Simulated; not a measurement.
MgAl₂O₄:
```cif
data_Al16Mg8O32
_chemical_formula_sum 'Mg8 Al16 O32'
_space_group_name_H-M_alt 'Fd-3m :1'
_space_group_IT_number 227
_space_group_name_Hall 'F 4d 2 3 -1d'
_cell_length_a 8.10507
_cell_length_b 8.10507
_cell_length_c 8.10507
_cell_angle_alpha 90.000
_cell_angle_beta 90.000
_cell_angle_gamma 90.000
loop_
_atom_site_label
_atom_site_type_symbol
_atom_site_symmetry_multiplicity
_atom_site_Wyckoff_symbol
_atom_site_fract_x
_atom_site_fract_y
_atom_site_fract_z
_atom_site_occupancy
Mg1 Mg 8 a 0.00000 0.00000 0.00000 1
Al1 Al 16 d 0.62500 0.62500 0.62500 1
O1 O 32 e 0.38855 0.38855 0.38855 1
```
(The calculation used a cell of 14 atoms; values per cell refer to that cell.)

This is the PBEsol-relaxed structure.

### Question
All from PBEsol (plane waves, PAW), unless another level is named. Predict the hole effective mass.

### Answer
1.3, 4.5, 8.2 mₑ (principal values).

### Question
And the HSE06 gap on the PBEsol cell?

### Answer
7.11 eV.

### Question
What about the conduction-band minimum?

### Answer
at Γ.

### Question
Predict the weight of the valence-edge state by species (Voronoi cells).

### Answer
O 93 %, Al 4 %, Mg 2 %.

The cell was relaxed with PBEsol under the symmetry of its start; phonons on a q-mesh show no instability.

Potentials: the earlier of the program's two PAW sets. The files were generated under PBE; for other functionals the program regenerates the frozen cores, and for LDA and PBEsol the local potential too.
